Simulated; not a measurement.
CoIrPt:
```yaml
crystal:
  lattice:
    - [2.71233, 0.00000, 0.00000]
    - [-1.35617, 2.34895, 0.00000]
    - [0.00000, 0.00000, 6.55040]
  atoms:
    - { symbol: Co, position: [0.00000, 0.00000, 0.99439] }
    - { symbol: Pt, position: [0.33333, 0.66667, 0.32090] }
    - { symbol: Ir, position: [0.66667, 0.33333, 0.68471] }
```
The run is spin-polarised; directions of the spins, atom by atom: ↑ 0 0.

Relaxed with PBE. Special points in fractions of this cell's reciprocal vectors: Γ (0.000, 0.000, 0.000); M (0.500, 0.000, 0.000); K (0.333, 0.333, 0.000); A (0.000, 0.000, 0.500); L (0.500, 0.000, 0.500); H (0.333, 0.333, 0.500).

**Question.** List the band energies nearest the Fermi level at these points for the unnamed program at the PBE level (PAW).

**Answer.** In eV from the Fermi level; about four levels below and three above (degenerate sets whole), none deeper than 8.9 eV; … stands for higher levels left out; points with the same levels are listed once.

```tsv
k	below	above
Γ ↑	-1.14 -1.14 -0.14 -0.14	10.14 …
M ↑	-2.60 -1.25 -0.22 -0.01	0.24 1.43 1.75
K ↑	-1.45 -1.18 -0.96 -0.35	3.97 4.30 5.38
A ↑	-1.87 -1.87 -1.38 -1.38 -0.27	0.18 0.18 6.29
L ↑	-1.25 -0.70 -0.51 -0.37	0.20 1.42 2.12
H ↑	-1.96 -1.64 -0.97 -0.32	0.14 4.60 4.61
Γ ↓	-0.60 -0.60 -0.15 -0.15	0.53 0.53 10.31
M ↓	-2.62 -2.03 -1.77 -1.34	0.30 0.65 0.98
K ↓	-1.91 -0.51 -0.24 -0.01	0.48 0.51 4.28
A ↓	-1.12 -1.12 -0.27 -0.27 -0.24	0.93 0.93 6.68
L ↓	-1.77 -0.90 -0.87 -0.50	0.23 0.33 0.72
H ↓	-2.63 -2.05 -0.60 -0.34	0.44 0.66 0.89
```

Space group P3m1. The start of the workflow was typed in or built on a structure type; neither database checked (COD, Materials Project) lists it. Whether it is the stable phase at ambient conditions was not checked. The PBE relaxation kept the symmetry of its start; whether a distortion lowers the energy is not shown. The final state is ferromagnetic, the only order run, not a proven ground state. Scalar-relativistic: spin–orbit coupling is off unless named, which matters more the heavier the elements.

Potentials: the earlier of the program's two PAW sets.
